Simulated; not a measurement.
## Two states of CoP

```yaml
crystal:
  lattice:
    - [2.69839, 2.69839, 0.00000]
    - [-2.69839, 2.69839, 0.00000]
    - [0.00000, 0.00000, 5.39679]
  atoms:
    - { symbol: Co, position: [0.00000, 0.00000, 0.00000] }
    - { symbol: Co, position: [0.50000, 0.50000, 0.50000] }
    - { symbol: P, position: [0.50000, 0.00000, 0.25000] }
    - { symbol: P, position: [0.00000, 0.50000, 0.75000] }
```

Method: LDA, with U_eff = 1.94 eV on Co d (all-electron-ortho-atomic projectors); PAW, plane waves to 420 eV, 6×6×5 Γ-centred mesh, fermi-dirac occupations (width 0.1 eV), atoms fixed.

State A: Co1 up, Co2 up (collinear spin). State B: Co1 up, Co2 down (collinear spin).

Compare the two self-consistent states.

State B is lower by 6.2 meV an atom at zero smearing. So small a gap isn't resolved on this mesh where a state is a metal.

```json
{"state": "A", "free energy (meV/atom)": "6.2", "largest moment in a small sphere (μB)": "0.95", "net moment (μB/cell)": "1.68", "gap on mesh (eV)": "metal", "pressure (GPa)": "-22.7", "largest force (eV/Å)": "0.00"}
{"state": "B", "free energy (meV/atom)": "0.0", "largest moment in a small sphere (μB)": "1.16", "net moment (μB/cell)": "0.00", "gap on mesh (eV)": "metal", "pressure (GPa)": "-21.8", "largest force (eV/Å)": "0.00"}
```

Origin: a known structure type with other elements, at an estimated volume, so it need not be a known compound. Caveats: atoms or cell far from equilibrium.

Of two timed runs behind this (inputs of 4 atoms), the shorter needed 92 s of wall time and the longer 96 s, on one thread (processor not recorded). The program was a development build.
